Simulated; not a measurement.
Relaxed-ion elastic tensor of Co (fcc (Cu type), Fm-3m) in GPa (Voigt order), plane-wave PAW PBEsol; density 9.39 g/cm³, 10.43 Å³ per atom.

```
331  195  195  0.0  0.0  0.0
195  331  195  0.0  0.0  0.0
195  195  331  0.0  0.0  0.0
0.0  0.0  0.0  167  0.0  0.0
0.0  0.0  0.0  0.0  167  0.0
0.0  0.0  0.0  0.0  0.0  167
```

Task: Is the crystal mechanically stable?

Result: Yes: the smallest eigenvalue of C is 136 GPa.

Task: Work out the Voigt, Reuss and Hill averages.

Result: K_V = 241, K_R = 241, K_H = 241; G_V = 127, G_R = 105, G_H = 116 GPa.

Task: Give Young's modulus, Poisson's ratio, Pugh's ratio and the universal anisotropy index.

Result: E = 9KG/(3K + G) = 301 GPa; ν = 0.29; K/G = 2.07 (ductile by the Pugh limit of 1.75); A_U = 5G_V/G_R + K_V/K_R − 6 = 1.04.

Task: Estimate the sound speeds and the Debye temperature.

Result: v_l = √((K + 4G/3)/ρ) = 6490 m/s, v_t = √(G/ρ) = 3520 m/s, mean 3930 m/s; Θ = (h/k)(3n/4πV)^(1/3) v_m = 536 K.

Task: Give the Zener ratio and Young's modulus along [100], [110] and [111].

Result: A = 2C44/(C11 − C12) = 2.46; 1/E = S11 − 2(S11 − S12 − S44/2)Γ with Γ = 0, 1/4, 1/3 gives 186, 314, 407 GPa.

This is a known high-temperature phase of the composition, computed here at zero pressure and temperature. Symmetry was held in the PBEsol relaxation; its stability against distortions is not shown here. Magnetic state: ferromagnetic, chosen from 3 collinear starts compared on coarse meshes (ties went to the first, and starts can fall back to one state), not a proven ground state. As this level gives no gap, shear constants depend on the k-mesh and smearing (Fermi–Dirac, 0.1 eV here).

Potentials: the later of the program's two PAW sets.
